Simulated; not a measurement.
InP:
```
CELL_PARAMETERS angstrom
      4.15257     0.00000     0.00000
     -2.07628     3.59623     0.00000
      0.00000     0.00000    13.59703
ATOMIC_POSITIONS crystal
  In 0.66667 0.33333 0.00000
  P  0.66667 0.33333 0.18771
  In 0.00000 0.00000 0.25012
  P  0.00000 0.00000 0.43717
  In 0.33333 0.66667 0.50000
  P  0.33333 0.66667 0.68771
  In 0.00000 0.00000 0.75012
  P  0.00000 0.00000 0.93717
```

Relaxed with PBEsol. Independent-particle spectrum: no excitons, no local fields, no scissors shift; 0.1 eV broadening; ε₁ of the summed bands alone.

Problem. Tabulate the dielectric function from PBEsol in a plane-wave PAW code.

Solution. 

| E (eV) | ε₁ xx | ε₂ xx | ε₁ zz | ε₂ zz |
|---|---|---|---|---|
| 0.0 | 11.69 | 0.00 | 11.71 | 0.00 |
| 0.3 | 11.87 | 0.00 | 11.86 | 0.00 |
| 0.6 | 12.76 | 0.38 | 12.63 | 0.15 |
| 0.9 | 12.59 | 1.46 | 12.81 | 1.38 |
| 1.2 | 12.59 | 1.74 | 12.74 | 1.79 |
| 1.5 | 13.05 | 1.96 | 13.05 | 2.09 |
| 1.8 | 14.03 | 2.32 | 13.73 | 2.45 |
| 2.1 | 16.25 | 3.23 | 14.96 | 3.01 |
| 2.4 | 18.16 | 8.83 | 17.39 | 4.17 |
| 2.7 | 12.68 | 10.97 | 21.49 | 11.63 |
| 3.0 | 12.09 | 10.94 | 13.92 | 14.68 |
| 3.3 | 11.96 | 12.24 | 12.28 | 16.18 |
| 3.6 | 11.08 | 14.02 | 9.38 | 17.58 |
| 3.9 | 8.79 | 17.36 | 5.71 | 21.78 |
| 4.2 | 5.30 | 19.60 | -2.49 | 16.94 |
| 4.5 | -2.69 | 17.77 | -0.92 | 13.26 |
| 4.8 | -3.58 | 13.16 | -3.25 | 12.18 |
| 5.1 | -2.95 | 10.97 | -2.70 | 9.88 |
| 5.4 | -3.13 | 10.89 | -1.91 | 9.31 |
| 5.7 | -5.26 | 10.87 | -3.30 | 10.84 |
| 6.0 | -5.62 | 7.06 | -4.97 | 8.95 |
| 6.3 | -5.50 | 5.88 | -6.41 | 5.97 |
| 6.6 | -4.84 | 4.51 | -4.89 | 4.44 |
| 6.9 | -4.08 | 3.75 | -4.16 | 4.16 |
| 7.2 | -3.60 | 3.22 | -4.11 | 3.18 |
| 7.5 | -3.04 | 3.00 | -3.49 | 2.62 |
| 7.8 | -3.10 | 2.76 | -2.76 | 2.44 |
| 8.1 | -2.94 | 2.34 | -2.84 | 2.26 |
| 8.4 | -2.69 | 2.06 | -2.58 | 1.96 |
| 8.7 | -2.46 | 1.76 | -2.36 | 1.65 |
| 9.0 | -2.31 | 1.45 | -2.05 | 1.52 |
| 9.3 | -2.02 | 1.18 | -2.01 | 1.41 |
| 9.6 | -1.73 | 1.11 | -1.85 | 1.10 |
| 9.9 | -1.65 | 1.00 | -1.60 | 0.91 |
| 10.2 | -1.43 | 0.81 | -1.34 | 0.83 |
| 10.5 | -1.27 | 0.75 | -1.27 | 0.80 |
| 10.8 | -1.14 | 0.66 | -1.11 | 0.64 |
| 11.1 | -0.97 | 0.55 | -0.93 | 0.65 |
| 11.4 | -0.82 | 0.53 | -0.88 | 0.60 |
| 11.7 | -0.70 | 0.50 | -0.73 | 0.51 |
| 12.0 | -0.60 | 0.47 | -0.63 | 0.48 |

Problem. From ε at 0.9 eV (xx: 12.59 + 1.46i), find n, k, the normal reflectivity and the absorption coefficient.

Solution. n = 3.55, k = 0.205, R = 32 %, α = 2kE/ħc = 19000 cm⁻¹.

With all bands, ε∞ without local fields is 11.8 (xx = yy), 11.8 (zz). DFPT, with local fields, gives 11.2 (xx = yy), 11.2 (zz).

Space group P6_3mc. The start of the workflow was typed in or built on a structure type; the Crystallography Open Database copy checked does not list it. It is not the phase usual at ambient conditions (space group No. 216). The PBEsol relaxation kept the symmetry of its start; its stability against distortions is not shown here. Spin–orbit coupling is left out wherever it is not named.

Potentials: the earlier of the program's two PAW sets. The files were generated under PBE; for other functionals the program regenerates the frozen cores, and for LDA and PBEsol the local potential too.
